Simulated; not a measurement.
**As started on an O site next to an O vacancy in α-quartz SiO2, 71 atoms, charge 0**

Level of theory: DFT, HSE06, PAW, plane waves in the unnamed code.

Input file:

```yaml
crystal:
  lattice:
    - [9.901639, 0.000000, 0.000000]
    - [-4.950819, 8.575071, 0.000000]
    - [0.000000, 0.000000, 10.885880]
  atoms:
    - { symbol: Si, position: [0.234867, 0.992137, 0.163026] }
    - { symbol: Si, position: [0.234362, 0.995458, 0.672698] }
    - { symbol: Si, position: [0.247611, 0.500758, 0.170427] }
    - { symbol: Si, position: [0.221124, 0.470278, 0.656783], spin: 0.25 }
    - { symbol: Si, position: [0.732713, 0.005073, 0.163668] }
    - { symbol: Si, position: [0.740014, 0.003893, 0.669826] }
    - { symbol: Si, position: [0.733973, 0.496867, 0.160806] }
    - { symbol: Si, position: [0.737020, 0.507314, 0.665470] }
    - { symbol: Si, position: [0.996088, 0.237729, 0.336087] }
    - { symbol: Si, position: [0.999110, 0.234152, 0.840816] }
    - { symbol: Si, position: [0.996558, 0.732721, 0.329162] }
    - { symbol: Si, position: [0.994195, 0.729964, 0.841083] }
    - { symbol: Si, position: [0.500863, 0.229055, 0.324933], spin: 0.25 }
    - { symbol: Si, position: [0.506752, 0.239862, 0.830002] }
    - { symbol: Si, position: [0.506030, 0.748098, 0.333960] }
    - { symbol: Si, position: [0.493982, 0.722410, 0.820023] }
    - { symbol: Si, position: [0.268380, 0.261556, 0.000127] }
    - { symbol: Si, position: [0.235098, 0.276110, 0.531735], spin: 0.25 }
    - { symbol: Si, position: [0.264603, 0.757881, 0.998774] }
    - { symbol: Si, position: [0.256194, 0.753614, 0.496828] }
    - { symbol: Si, position: [0.770765, 0.272544, 0.999990] }
    - { symbol: Si, position: [0.758043, 0.263380, 0.500709] }
    - { symbol: Si, position: [0.751800, 0.757610, 0.999868] }
    - { symbol: Si, position: [0.780433, 0.783645, 0.501655] }
    - { symbol: O, position: [0.206617, 0.125888, 0.103678] }
    - { symbol: O, position: [0.199154, 0.127429, 0.619398] }
    - { symbol: O, position: [0.219886, 0.633780, 0.109846] }
    - { symbol: O, position: [0.200912, 0.605532, 0.587750] }
    - { symbol: O, position: [0.702922, 0.138742, 0.105741] }
    - { symbol: O, position: [0.710382, 0.137543, 0.611368] }
    - { symbol: O, position: [0.692940, 0.625060, 0.106978] }
    - { symbol: O, position: [0.725905, 0.654712, 0.611358] }
    - { symbol: O, position: [0.357824, 0.063748, 0.276407] }
    - { symbol: O, position: [0.380250, 0.075964, 0.767908] }
    - { symbol: O, position: [0.382199, 0.579033, 0.275821] }
    - { symbol: O, position: [0.369673, 0.560806, 0.752102] }
    - { symbol: O, position: [0.868290, 0.079108, 0.268013] }
    - { symbol: O, position: [0.861280, 0.072187, 0.784089] }
    - { symbol: O, position: [0.853486, 0.570846, 0.276022] }
    - { symbol: O, position: [0.867477, 0.571458, 0.773139] }
    - { symbol: O, position: [0.429236, 0.289392, 0.939313] }
    - { symbol: O, position: [0.423977, 0.798768, 0.438320] }
    - { symbol: O, position: [0.414466, 0.779204, 0.923087] }
    - { symbol: O, position: [0.919053, 0.301754, 0.434536] }
    - { symbol: O, position: [0.934068, 0.291204, 0.953691] }
    - { symbol: O, position: [0.936118, 0.803620, 0.436491] }
    - { symbol: O, position: [0.915652, 0.786304, 0.944678] }
    - { symbol: O, position: [0.114911, 0.204163, 0.414505] }
    - { symbol: O, position: [0.138215, 0.208651, 0.892391] }
    - { symbol: O, position: [0.128064, 0.700498, 0.387503] }
    - { symbol: O, position: [0.119776, 0.693386, 0.904215] }
    - { symbol: O, position: [0.623285, 0.190390, 0.395587] }
    - { symbol: O, position: [0.646827, 0.219660, 0.887416] }
    - { symbol: O, position: [0.649634, 0.738346, 0.395434] }
    - { symbol: O, position: [0.623779, 0.696036, 0.889949] }
    - { symbol: O, position: [0.086824, 0.370330, 0.232665] }
    - { symbol: O, position: [0.062221, 0.369508, 0.737155] }
    - { symbol: O, position: [0.069574, 0.855663, 0.216282] }
    - { symbol: O, position: [0.077406, 0.869281, 0.741862] }
    - { symbol: O, position: [0.577187, 0.339902, 0.203634] }
    - { symbol: O, position: [0.573108, 0.376951, 0.726398] }
    - { symbol: O, position: [0.569666, 0.876231, 0.225036] }
    - { symbol: O, position: [0.576133, 0.859537, 0.717474] }
    - { symbol: O, position: [0.302059, 0.423139, 0.064333] }
    - { symbol: O, position: [0.301005, 0.923639, 0.057625] }
    - { symbol: O, position: [0.276044, 0.906983, 0.566653] }
    - { symbol: O, position: [0.809982, 0.441262, 0.053769] }
    - { symbol: O, position: [0.787033, 0.427165, 0.557848] }
    - { symbol: O, position: [0.780227, 0.920926, 0.057657] }
    - { symbol: O, position: [0.815967, 0.946703, 0.563813] }
    - { symbol: As, position: [0.481033, 0.400937, 0.453510], spin: 0.25 }
  symmetry: { detect: false }
kpoints:
  mp_grid: { grid: [1, 1, 1], shift: [0.25, 0.25, 0.25] }
hamiltonian:
  xc: hse06
magnetization:
  spin_polarized: true
scf:
  occupations: { method: fermi_dirac, width: 0.01 }
output:
  forces: true
  eigenvalues: true
  populations: true
  eigenstates: { kpoints: [[0.25, 0.25, 0.25]], e_range: [-6.0, 6.0], localisation: true }
```

Started with:

```sh
dft run in.yaml --threads 2 --pin off --max-ram 19000MiB --runs-dir r --events-out ev --progress --plain --backend cuda --devices 0, --max-vram 18GiB
```

Output (machine lines and repeated set-up lines are left out; […] marks rows cut from tables):

```
Pseudopotentials: kind: paw
Functional definition: HSE06
  parameter a = 0.25
  parameter omega = 0.11/bohr
  exchange = pbe_x - a*pbe_x_sr(omega) + a*exact_x_sr(omega)
  correlation = pbe_c
Crystal: 71 atoms, lattice volume = 924.290 Å³
Basis set: ecut = 420 eV, 18049 PW (Γ), exchange–correlation on 144×144×150 points (8 copies of the dense FFT grid, shifted against one another)
Bands: 265, of which v1, the nominal top of the filled ones, is band 194 counted from 1 (193 counted from 0)
Symmetry: 1 space group operations
k-points: 1
Non-local potential: Si, projectors of the file, l = 0: 2, l = 1: 2, l = 2: 2
Non-local potential: O, projectors of the file, l = 0: 2, l = 1: 2, l = 2: 1
Non-local potential: As, projectors of the file, l = 0: 2, l = 1: 2, l = 2: 3, l = 3: 1
PAW form: soft (Blöchl's): semilocal exchange-correlation on the pseudo side does not see the compensation charge
PAW frozen core: Si, regenerated for the run's functional, and the local potential with it (the file was generated under x = pbe(κ = 0.804, μ = 0.2195149727645171), c = pbe(β = 0.06672455060314922))
PAW frozen core: O, regenerated for the run's functional, and the local potential with it (the file was generated under x = pbe(κ = 0.804, μ = 0.2195149727645171), c = pbe(β = 0.06672455060314922))
PAW frozen core: As, regenerated for the run's functional, and the local potential with it (the file was generated under x = pbe(κ = 0.804, μ = 0.2195149727645171), c = pbe(β = 0.06672455060314922))
PAW one-centre angular grid: Si, 110 points (default); XC on 64 Gauss nodes
PAW one-centre angular grid: O, 110 points (default); XC on 96 Gauss nodes
PAW one-centre angular grid: As, 590 points (default); XC on 64 Gauss nodes
Initial density: superposition of atomic densities (chi_scale 0.1, normalization cell, long waves kept (reshape's long-wave potential 0.91 eV rms))
Starting moments: Σ|m| = 1 μB on 4 of 71 sites
Initial wavefunctions: pseudopotential atomic-orbital guess
Functional: x = pbe(κ = 0.804, μ = 0.2195149727645171), c = pbe(β = 0.06672455060314922), warm-up for x = pbe(κ = 0.804, μ = 0.2195149727645171) + 0.25 (exact − pbe) at short range (hse, ω = 0.20786987370883472 Å⁻¹), c = pbe(β = 0.06672455060314922); HSE06 as pw.x's `hse` composes it (authors' and Libxc's form: `xc: wpbeh`)
iter 1 solved again at ethr=3.78e-2 eV; its pass at ethr=1.00e-1 eV (dr2=1.46e2 eV) is discarded
SCF iter   1: F=—  HF=-46332.885723 eV  |F-HF|=—  |Δ(HF+E_count)|=         —  Δρ=6.06e-2 (↑5.97e-2 ↓6.06e-2)  dr2=1.45e2  dr2_m=1.01e-1  M=0.041 μB ∫|m|=0.163 μB  β_m=0.30  ethr=3.78e-2  ⟨swp⟩=2.0  Hψ=2850  notcnv=0
preconditioner: auto → Kerker (q_TF=auto, 2.360 Å⁻¹)  [metal: Δε(μ)=0.002 eV  Ē_g=17.349 eV  σ=0.010 eV  W_gap=0.04  n_scr=212 (ndim 8)  ℏωp=23.7 eV  f_vac=0.008  D(μ)=49.92/eV (n_scr^D=454)]
spin=Collinear: Kerker preconditioning applied to the charge; magnetization (m = ρ↑ − ρ↓) channel mixes plain (no charge-response kernel on spin).
SCF iter   2: F=—  HF=-46305.371241 eV  |F-HF|=—  |Δ(HF+E_count)|=    2.75e1  Δρ=3.57e-2 (↑3.50e-2 ↓3.57e-2)  dr2=6.33e1  dr2_m=4.90e-2  M=0.111 μB ∫|m|=0.198 μB  β_m=0.30  ethr=3.74e-2  ⟨swp⟩=2.0  Hψ=1060  notcnv=0
SCF iter   3: F=—  HF=-46294.029812 eV  |F-HF|=—  |Δ(HF+E_count)|=    1.13e1  Δρ=1.82e-2 (↑1.74e-2 ↓1.82e-2)  dr2=1.20e1  dr2_m=5.57e-2  M=0.685 μB ∫|m|=0.729 μB  β_m=0.30  ethr=1.64e-2  ⟨swp⟩=5.0  Hψ=1513  notcnv=0
SCF iter   4: F=—  HF=-46293.178049 eV  |F-HF|=—  |Δ(HF+E_count)|=   8.52e-1  Δρ=1.12e-2 (↑1.08e-2 ↓1.12e-2)  dr2=6.68e0  dr2_m=8.23e-2  M=0.999 μB ∫|m|=1.038 μB  β_m=0.30  ethr=3.10e-3  ⟨swp⟩=4.0  Hψ=1102  notcnv=0
SCF iter   5: F=—  HF=-46292.461327 eV  |F-HF|=—  |Δ(HF+E_count)|=   7.17e-1  Δρ=4.97e-3 (↑4.97e-3 ↓4.77e-3)  dr2=2.19e0  dr2_m=5.23e-2  M=1.000 μB ∫|m|=1.043 μB  β_m=0.30  ethr=1.73e-3  ⟨swp⟩=5.0  Hψ=1289  notcnv=0
SCF iter   6: F=—  HF=-46292.415732 eV  |F-HF|=—  |Δ(HF+E_count)|=   4.56e-2  Δρ=4.30e-3 (↑4.30e-3 ↓4.08e-3)  dr2=1.66e0  dr2_m=2.94e-2  M=1.000 μB ∫|m|=1.049 μB  β_m=0.30  ethr=5.65e-4  ⟨swp⟩=13.0  Hψ=1147  notcnv=0  defer=2
SCF iter   7: F=—  HF=-46292.264307 eV  |F-HF|=—  |Δ(HF+E_count)|=   1.51e-1  Δρ=2.90e-3 (↑2.90e-3 ↓2.52e-3)  dr2=6.80e-1  dr2_m=1.75e-2  M=1.000 μB ∫|m|=1.054 μB  β_m=0.30  ethr=4.29e-4  ⟨swp⟩=10.5  Hψ=1440  notcnv=0  defer=6
SCF iter   8: F=—  HF=-46292.163885 eV  |F-HF|=—  |Δ(HF+E_count)|=   1.00e-1  Δρ=1.96e-3 (↑1.96e-3 ↓1.64e-3)  dr2=3.14e-1  dr2_m=1.02e-2  M=1.000 μB ∫|m|=1.060 μB  β_m=0.30  ethr=1.76e-4  ⟨swp⟩=11.0  Hψ=1588  notcnv=0  defer=6
Mixer restart at iter 8: flushing history
spin-set hold released at iteration 8 (site moments contracting): the magnetisation degrees of freedom join the quasi-Newton model from the next iteration; the mixer history was flushed
SCF iter   9: F=—  HF=-46292.174817 eV  |F-HF|=—  |Δ(HF+E_count)|=   1.09e-2  Δρ=1.49e-3 (↑1.49e-3 ↓1.24e-3)  dr2=2.71e-1  dr2_m=5.65e-3  M=1.000 μB ∫|m|=1.065 μB  β_m=0.55  ethr=8.11e-5  ⟨swp⟩=20.0  Hψ=1145  notcnv=0
SCF iter  10: F=—  HF=-46292.171846 eV  |F-HF|=—  |Δ(HF+E_count)|=   2.97e-3  Δρ=6.84e-4 (↑6.62e-4 ↓6.84e-4)  dr2=1.54e-1  dr2_m=4.10e-5  M=1.000 μB ∫|m|=1.088 μB  β_m=0.61  ethr=7.01e-5  ⟨swp⟩=5.5  Hψ=1297  notcnv=0
[…]
SCF 1 stopped early in 17 iterations: F = -46292.120785 eV  dr2 = 1.27e-4
  greatest PAW one-centre occupation: 0.999 electrons in one spin orbital (limit 2), on the As atom at site 70 (counted from 0), in its partial waves of l = 2
Initial density: handed on by an earlier stage of this run
Starting moments: Σ|m| = 1 μB on 4 of 71 sites; this step starts from the density that it was given
Initial wavefunctions: those handed on with the density
Functional: x = pbe(κ = 0.804, μ = 0.2195149727645171) + 0.25 (exact − pbe) at short range (hse, ω = 0.20786987370883472 Å⁻¹), c = pbe(β = 0.06672455060314922); HSE06 as pw.x's `hse` composes it (authors' and Libxc's form: `xc: wpbeh`)
Exchange kernel: α = 0.2500, screened, ω = 0.2079 Å⁻¹, Wigner–Seitz truncation, v(0) = 895.0449 eV·Å³, q-mesh 1×1×1, nearest image of the exchange supercell L = 9.90 Å, pair-density grid 45×45×54, without the augmentation charges, whose exchange is taken in its separable form (sized by the pseudopotential files, 60×60×75 at the most)
Frozen-core exchange: fock
[…]
preconditioner: auto → none  [insulator: Δε(μ)=2.377 eV  Ē_g=18.926 eV  σ=0.010 eV  W_gap=1.00  n_scr=212 (ndim 8)  ℏωp=23.7 eV  f_vac=0.110  D(μ)=0.00/eV (n_scr^D=0)]
[…]
SCF iter   4: F=—  HF=-46301.630979 eV  |F-HF|=—  |Δ(HF+E_count)|=   5.26e-3  Δρ=2.96e-4 (↑2.89e-4 ↓2.96e-4)  dr2=3.24e-3  dr2_m=9.41e-6  M=1.000 μB ∫|m|=1.111 μB  β_m=0.53  ethr=3.27e-7  ⟨swp⟩=6.0  Hψ=2032  notcnv=0
SCF iter   5: F=—  HF=-46301.629972 eV  |F-HF|=—  |Δ(HF+E_count)|=   1.01e-3  Δρ=1.57e-4 (↑1.54e-4 ↓1.57e-4)  dr2=8.92e-4  dr2_m=2.37e-6  M=1.000 μB ∫|m|=1.111 μB  β_m=0.65  ethr=3.27e-7  ⟨swp⟩=4.5  Hψ=946  notcnv=0  defer=8
iter 6 solved again at ethr=3.49e-9 eV; its pass at ethr=2.28e-7 eV (dr2=1.35e-5 eV) is discarded
SCF iter   6: F=-46301.629660 eV  HF=-46301.629669 eV  |F-HF|=8.62e-6  |Δ(HF+E_count)|=   3.03e-4  Δρ=2.63e-5 (↑2.57e-5 ↓2.63e-5)  dr2=1.38e-5  dr2_m=2.63e-7  M=1.000 μB ∫|m|=1.112 μB  ethr=3.49e-9  ⟨swp⟩=5.0  Hψ=2336  notcnv=0  defer=5
SCF 2 stopped early in 6 iterations: F = -46301.629660 eV  dr2 = 1.38e-5
  Residual-converged pass: ⟨swp⟩=3.0  Hψ=1239  notcnv=0  max |occ|·‖R‖ = 5.8e-6 eV (tolerance 6.7e-6 eV)  dr2=1.36e-5  dr2_m=2.65e-7  dr2_onsite=1.51e-6  max |Δocc| = 0.0e0
hybrid outer 1: dexx = +1.382e-1 eV, tail = 1.69e-4 eV
SCF iter   1: F=—  HF=-46301.628306 eV  |F-HF|=—  |Δ(HF+E_count)|=         —  Δρ=1.13e-5 (↑1.09e-5 ↓1.13e-5)  dr2=1.09e-6  dr2_m=7.42e-8  M=1.000 μB ∫|m|=1.112 μB  β_m=0.30  ethr=2.18e-7  ⟨swp⟩=13.0  Hψ=1401  notcnv=0
preconditioner: auto → none  [insulator: Δε(μ)=2.480 eV  Ē_g=18.899 eV  σ=0.010 eV  W_gap=1.00  n_scr=212 (ndim 8)  ℏωp=23.7 eV  f_vac=0.120  D(μ)=0.00/eV (n_scr^D=0)]
SCF iter   2: F=—  HF=-46301.628310 eV  |F-HF|=—  |Δ(HF+E_count)|=   3.53e-6  Δρ=8.90e-6 (↑8.63e-6 ↓8.90e-6)  dr2=7.23e-7  dr2_m=4.30e-8  M=1.000 μB ∫|m|=1.112 μB  β_m=0.45  ethr=2.52e-10  ⟨swp⟩=7.0  Hψ=1876  notcnv=0  defer=7
SCF iter   3: F=—  HF=-46301.628310 eV  |F-HF|=—  |Δ(HF+E_count)|=   3.74e-7  Δρ=4.89e-6 (↑4.74e-6 ↓4.89e-6)  dr2=1.77e-7  dr2_m=1.67e-8  M=1.000 μB ∫|m|=1.112 μB  β_m=0.62  ethr=1.85e-10  ⟨swp⟩=6.0  Hψ=1024  notcnv=0  defer=17
SCF iter   4: F=—  HF=-46301.628311 eV  |F-HF|=—  |Δ(HF+E_count)|=   1.91e-7  Δρ=1.14e-6 (↑1.14e-6 ↓1.10e-6)  dr2=2.42e-8  dr2_m=1.45e-9  M=1.000 μB ∫|m|=1.112 μB  β_m=0.60  ethr=4.55e-11  ⟨swp⟩=7.0  Hψ=1418  notcnv=0  defer=17
SCF iter   5: F=—  HF=-46301.628311 eV  |F-HF|=—  |Δ(HF+E_count)|=  7.13e-10  Δρ=4.32e-7 (↑4.32e-7 ↓4.01e-7)  dr2=4.31e-9  dr2_m=1.99e-10  M=1.000 μB ∫|m|=1.112 μB  β_m=0.66  ethr=6.03e-12  ⟨swp⟩=7.0  Hψ=1194  notcnv=0  defer=16
SCF iter   6: F=-46301.628311 eV  HF=-46301.628311 eV  |F-HF|=1.75e-10  |Δ(HF+E_count)|=   1.10e-9  Δρ=1.40e-7 (↑1.40e-7 ↓1.36e-7)  dr2=3.60e-10  dr2_m=3.79e-11  M=1.000 μB ∫|m|=1.112 μB  ethr=2.14e-12 (applied; sched 1.08e-12)  ⟨swp⟩=5.5  Hψ=1003  notcnv=0  defer=16
SCF 3 converged in 6 iterations: F = -46301.628311 eV  dr2 = 3.60e-10
  Residual-converged pass: ⟨swp⟩=3.0  Hψ=1236  notcnv=0  max |occ|·‖R‖ = 2.1e-7 eV (tolerance 2.7e-7 eV)  dr2=3.92e-10  dr2_m=4.02e-11  dr2_onsite=4.65e-11  max |Δocc| = 0.0e0
hybrid outer 2: dexx = +2.033e-6 eV, tail = 2.29e-8 eV, Δε = 1.55e-3 eV (about 2.09e-5 eV left of the loop's levels), ΔF = 2.85e-3 eV/Å (tail 1.78e-4)
NSCF: frozen V_eff on 1 k-points
this state was not tested for a lower state beside it, because the functional holds exact exchange (a hybrid, or Hartree-Fock), whose exchange loop this test does not read (fock_operator); the stability check (scf.self_checks: high) cannot read this state: a pseudopotential is PAW: the check reads norm-conserving sets alone
hybrid SCF converged: 2 outer / 12 inner (+17 warm-up), last move |dexx| = 2.03e-6 eV, tail = 2.29e-8 eV
Magnetization: 1.0000 μB (194.0000 up, 193.0000 down)
Absolute magnetization: 1.1111 μB (∫|ρ↑−ρ↓|, with the PAW one-centre terms)
Spin contamination: 0.0044 ħ² per cell (⟨S²⟩ above its minimum at these occupations)
Per-site moments (μB) at R_I (Å): [(-3.553501162540614e-5, 0.667688958542886), (-4.28677883826768e-5, 0.665316768566243), (0.00010911911388278838, 0.6658331029299777), (-0.0005600151146816712, 0.6735709569182414), (1.1022710652196993e-5, 0.667765923582887), (-4.919842860379689e-6, 0.6684316174353632), (-2.352560546765796e-5, 0.6689856346703281), (-0.00038391122677791526, 0.6683656227759706), (-1.6
Free energy (F): -46301.628311 eV
Harris-Foulkes:  -46301.628311 eV  (|F-HF|=1.75e-10)
Internal energy: -46301.628311 eV  (E = F + TS)
E sigma→0 (E₀):  -46301.628311 eV
Fermi energy:    5.123592 eV
--- Per-component energies (eV) ---
  E_band       = -2562.408731
  E_kinetic    = 9441.192051
  E_local      = -24843.182259  (includes V_loc(G=0)·N_el)
  E_nonlocal   = 2048.070291
  E_hartree    = 9323.969615
  E_xc         = -3887.238898
  E_vxc        = -4453.641701  (∫ρ·V_xc dr)
  E_exx        = -1124.939255  (= α·E_x^exact, valence–valence)
  E_paw        = -21294.616634  (= ΣΔE_a)
  E_vpaw       = -1153.026349  (= ΣTr[D̂ρ^β])
  E_aug_tail   = 0.118246  (compensation charges beyond the density's cutoff)
  E_ewald      = -15961.596097
  E_core_change = -3.405390  (= ΣΔE_core)
  E_smearing   = -0.000000  (= −TS)
  E_closure    = 0.000019  (closes the sum)
  Σ components = -46301.628311   (vs F -46301.628311, Δ=0.00e0)
--- Forces (eV/Å), atoms counted from 1 ---
  atom   1  Si    -0.02524187    -0.00049378     0.01468063
  atom   2  Si    -0.04543908    -0.01600158     0.01384483
  atom   3  Si    -0.03282678     0.01830370    -0.01074450
  atom   4  Si    -0.25388770     0.20420277     0.26457073
  atom   5  Si    -0.03776105    -0.02185737     0.00300947
  atom   6  Si    -0.00583349    -0.00218578     0.00101222
  atom   7  Si     0.00432888    -0.04084691    -0.02269967
  atom   8  Si     0.06800522     0.04490776     0.08169417
  atom   9  Si     0.03030115    -0.01525137     0.00613700
  atom  10  Si    -0.02519737     0.01751600     0.03869549
  atom  11  Si     0.01767027     0.00424175    -0.00130715
  atom  12  Si     0.02654876    -0.01122994    -0.00227305
  atom  13  Si     0.22769731    -0.18370479    -0.23446715
  atom  14  Si     0.01042477    -0.00822262     0.01634904
  atom  15  Si     0.02196228     0.04578714    -0.02659377
  atom  16  Si     0.01583224     0.01339887     0.02117574
  atom  17  Si     0.01838525     0.00727550     0.00634843
  atom  18  Si    -0.06173615    -0.39430570    -0.06490577
  atom  19  Si     0.00159569    -0.01033602    -0.01379756
  atom  20  Si     0.00781604     0.00724017    -0.01622946
  atom  21  Si     0.04449863     0.01257395     0.00660346
  atom  22  Si     0.05722945     0.02032322    -0.01019472
  atom  23  Si     0.03001072     0.02011901    -0.00335866
  atom  24  Si     0.01517975     0.05818932    -0.01109746
  atom  25  O      0.20940019     0.02754764    -0.11552356
  atom  26  O      0.16848152     0.08021657    -0.09941639
  atom  27  O      0.18692530    -0.01179266    -0.13007359
  atom  28  O      0.18895465     0.03003214    -0.07206037
  atom  29  O      0.24290109     0.01254996    -0.12851228
  atom  30  O      0.19065576    -0.00420101    -0.13843415
  atom  31  O      0.23108939     0.01529467    -0.12976003
  atom  32  O      0.18518004    -0.02190722    -0.13891210
  atom  33  O     -0.09449844     0.21569265    -0.13903866
  atom  34  O     -0.15182372     0.17384479    -0.08233316
  atom  35  O     -0.16436930     0.19773236    -0.11293642
  atom  36  O     -0.13288432     0.12402271    -0.09283690
  atom  37  O     -0.12803906     0.16943228    -0.09135323
  atom  38  O     -0.07878181     0.19641432    -0.15196609
  atom  39  O     -0.06225601     0.17106611    -0.15284992
  atom  40  O     -0.13424968     0.19555653    -0.10315550
  atom  41  O     -0.10044960    -0.17535454    -0.12844312
  atom  42  O     -0.07351783    -0.22603805    -0.11629926
  atom  43  O     -0.06672852    -0.16676377    -0.06247893
  atom  44  O     -0.07869776    -0.22988574    -0.07855726
  atom  45  O     -0.12757400    -0.17681698    -0.18414702
  atom  46  O     -0.10458037    -0.20426879    -0.10727079
  atom  47  O     -0.09758213    -0.18527100    -0.12636746
  atom  48  O     -0.14527482     0.25100920     0.08833368
  atom  49  O     -0.10700247     0.17088300     0.12859422
  atom  50  O     -0.10164080     0.18282181     0.12636725
  atom  51  O     -0.06582863     0.23022938     0.07619896
  atom  52  O     -0.11120534     0.25375018     0.10509499
  atom  53  O     -0.11422145     0.15868170     0.14171198
  atom  54  O     -0.10496157     0.14639731     0.11905285
  atom  55  O     -0.10558644     0.18759938     0.10107744
  atom  56  O      0.17311912    -0.00717255     0.10420673
  atom  57  O      0.29157646    -0.10692452     0.05662921
  atom  58  O      0.20471432     0.01007289     0.15484279
  atom  59  O      0.20066577    -0.04522445     0.07719365
  atom  60  O      0.14225218     0.11597710     0.21041513
  atom  61  O      0.25090553    -0.02425582     0.09905773
  atom  62  O      0.24108014    -0.01275438     0.12633446
  atom  63  O      0.18578324     0.00564631     0.13118393
  atom  64  O     -0.11888254    -0.17197794     0.10277135
  atom  65  O     -0.14267927    -0.19027795     0.11534901
  atom  66  O     -0.07714254    -0.12501742     0.09245283
  atom  67  O     -0.16395958    -0.23273130     0.14888674
  atom  68  O     -0.10984882    -0.17957316     0.13134122
  atom  69  O     -0.09672589    -0.15550510     0.12343318
  atom  70  O     -0.16502026    -0.21128022     0.12307465
  atom  71  As    -0.07726404    -0.22722870    -0.05723008
  max |Σ_I F_I| component: 1.09e-4 eV/Å
--- Band table (eV) ---
  k-point 0 ↑: bands = ["-33.3023", "-33.2654", "-33.2156", "-33.1028", "-33.0801", "-19.4882", "-19.3504", "-19.3153", "-19.2516", "-19.1621", "-19.1096", "-19.0389", "-18.9528", "-18.8461", "-18.7996", "-18.7426", "-18.6211", "-18.5589", "-18.4922", "-18.3898", "-18.2937", "-18.1726", "-18.0696", "-18.0272", "-17.9615", "-17.9314", "-17.8652", "-17.7893", "-17.6871", "-17.5847", "-17.5478", "-17 …
  k-point 0 ↓: bands = ["-33.1565", "-33.1430", "-33.0929", "-33.0891", "-33.0594", "-19.4839", "-19.3454", "-19.3112", "-19.2463", "-19.1591", "-19.1047", "-19.0325", "-18.9496", "-18.8426", "-18.7942", "-18.7373", "-18.6160", "-18.5525", "-18.4892", "-18.3845", "-18.2837", "-18.1662", "-18.0631", "-18.0192", "-17.9580", "-17.9248", "-17.8609", "-17.7803", "-17.6778", "-17.5686", "-17.5432", "-17 …
--- Löwdin populations: 71 sites ---
  site symbol       q [e]    m [muB]
     0     Si      2.1484    -0.0003
     1     Si      2.1511    -0.0005
[…]
    69      O      6.8143     0.0002
    70     As     15.1415     0.8742
  spilling = 0.013461 (of n_electrons = 387.000000)
```

Absolute energies hang on the potentials; compare differences alone.

The atoms are those of an earlier PBEsol relaxation. One k point and one spin start were run, so the state needn't be the lowest, and an added charge can sit in a band of the host.

Time: 54 s of wall time on one NVIDIA H100 with 2 processor threads, on a host shared with other runs; peak host memory 2.7 GiB.
